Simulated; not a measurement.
**Band structure of PaC2**

```
Pa C
1.0
    -1.81058    1.81058    3.04601
     1.81058   -1.81058    3.04601
     1.81058    1.81058   -3.04601
Pa C
1 2
Direct
  0.00000 0.00000 0.00000
  0.61195 0.61195 0.00000
  0.38805 0.38805 0.00000
```

Atoms are numbered in the order listed.

Structure from Materials Project entry mp-1018130 (possibly hypothetical), not relaxed further.

Where the f shell is localised, expect the real compound to differ from this run without U.

No spin–orbit coupling, which matters for the heavy atoms here.

Method: DFT, LDA, all-electron LAPW, scalar-relativistic.

Settings: a Γ-centred 13×13×13 k mesh, Fermi–Dirac smearing of 0.03 eV, basis error target 1 meV/atom, no spin polarisation.

Points in fractions of the reciprocal vectors of this cell: Γ (0, 0, 0), X (0, 0, 0.5), P (0.25, 0.25, 0.25), N (0, 0.5, 0), M (0.5, 0.5, -0.5), S (0.338, 0.662, -0.338), S0 (-0.338, 0.338, 0.338). The path runs Γ–X–P–N–Γ–M–S–S0–Γ. Energies are in eV from the Fermi level; (×n) counts levels within 4 meV of each other, which need not be degenerate by symmetry.

Task: Metal or insulator at this level of theory?

Result: No gap opens: metallic or semimetallic.

Task: Tabulate bands 30 to 37, counted from the lowest band of the run, along the path.

Result: 
| k (1/Å) | point | band 30 | band 31 | band 32 | band 33 | band 34 | band 35 | band 36 | band 37 |
| --- | --- | --- | --- | --- | --- | --- | --- | --- | --- |
| 0.00 | Γ | -5.33 | -3.34 | -3.34 | -1.22 | -1.22 | -0.14 | 0.42 | 1.80 |
| 0.31 |  | -5.43 | -4.33 | -3.32 | -1.93 | -0.65 | 0.26 | 0.96 | 1.73 |
| 0.61 |  | -5.43 | -4.66 | -3.10 | -2.93 | 0.31 | 0.78 | 1.30 | 1.52 |
| 0.92 |  | -4.52 | -3.83 | -3.63 | -2.75 | 0.98 | 1.02 | 1.06 | 1.31 |
| 1.23 | X | -4.07 | -3.87 | -2.84 | -2.57 | 0.92 | 1.13 | 1.17 | 1.47 |
| 1.36 |  | -3.83 | -3.49 | -2.88 | -2.47 | 0.74 | 1.09 | 1.17 | 1.51 |
| 1.48 |  | -3.71 | -2.99 | -2.69 | -2.19 | 0.23 | 1.08 | 1.15 | 1.61 |
| 1.61 |  | -3.55 | -3.16 | -2.12 | -1.73 | -0.44 | 1.09 | 1.13 | 1.76 |
| 1.74 | P | -3.35 | -3.35 | -1.91 | -1.13 | -1.13 | 1.11 | 1.11 | 1.82 |
| 1.96 |  | -3.55 | -3.49 | -1.94 | -1.13 | -1.13 | 1.05 | 1.13 | 1.80 |
| 2.18 |  | -4.34 | -4.02 | -1.97 | -0.99 | -0.83 | 0.91 | 1.26 | 1.76 |
| 2.39 |  | -5.26 | -4.73 | -1.99 | -0.65 | -0.32 | 0.78 | 1.50 | 1.73 |
| 2.61 | N | -5.63 | -5.07 | -2.00 | -0.48 | -0.09 | 0.73 | 1.62 | 1.72 |
| 2.86 |  | -5.38 | -4.86 | -2.47 | -0.74 | -0.23 | 0.62 | 1.66 | 1.66 |
| 3.11 |  | -4.74 | -4.31 | -3.47 | -1.14 | -0.61 | 0.33 | 1.41 | 1.79 |
| 3.37 |  | -4.69 | -3.72 | -3.66 | -1.28 | -1.04 | -0.02 | 0.86 | 1.86 |
| 3.62 | Γ | -5.33 | -3.34 | -3.34 | -1.22 | -1.22 | -0.14 | 0.42 | 1.80 |
| 3.88 |  | -3.75 | -3.42 | -3.42 | -0.77 | -0.77 | -0.61 | 0.80 | 1.71 |
| 4.14 |  | -3.45 | -3.45 | -2.27 | -1.20 | 0.18 | 0.18 | 1.18 | 1.52 |
| 4.39 |  | -3.37 | -3.37 | -2.05 | -1.62 | 1.01 | 1.01 | 1.37 | 1.38 |
| 4.65 | M | -3.32 | -3.32 | -2.80 | -1.77 | 1.12 | 1.32 | 1.35 | 1.35 |
| 4.79 |  | -3.54 | -3.43 | -2.84 | -1.58 | 1.06 | 1.23 | 1.36 | 1.36 |
| 4.93 |  | -4.05 | -3.74 | -2.97 | -1.12 | 0.87 | 1.02 | 1.39 | 1.39 |
| 5.07 |  | -4.68 | -4.14 | -3.20 | -0.50 | 0.56 | 0.73 | 1.44 | 1.46 |
| 5.21 | S | -5.27 | -4.53 | -3.49 | 0.09 | 0.17 | 0.43 | 1.50 | 1.55 |
| 5.51 |  | -5.46 | -4.90 | -2.64 | -0.30 | 0.06 | 0.56 | 1.60 | 1.69 |
| 5.81 |  | -5.63 | -5.07 | -2.00 | -0.48 | -0.09 | 0.73 | 1.62 | 1.72 |
| 6.11 |  | -5.46 | -4.90 | -2.64 | -0.30 | 0.06 | 0.56 | 1.60 | 1.69 |
| 6.41 | S0 | -5.27 | -4.53 | -3.49 | 0.09 | 0.17 | 0.43 | 1.50 | 1.55 |
| 6.71 |  | -5.63 | -4.98 | -4.14 | -0.71 | -0.20 | 0.73 | 1.61 | 1.75 |
| 7.00 |  | -5.67 | -4.67 | -4.52 | -1.35 | -0.72 | 0.70 | 1.57 | 1.70 |
| 7.29 |  | -5.45 | -3.95 | -3.84 | -1.46 | -1.09 | 0.24 | 0.96 | 1.87 |
| 7.59 | Γ | -5.33 | -3.34 | -3.34 | -1.22 | -1.22 | -0.14 | 0.42 | 1.80 |

Run time: a run of the calculation behind this (3 atoms in its input) took 3.8 min (wall time) on one thread (processor not recorded). The program was a development build.
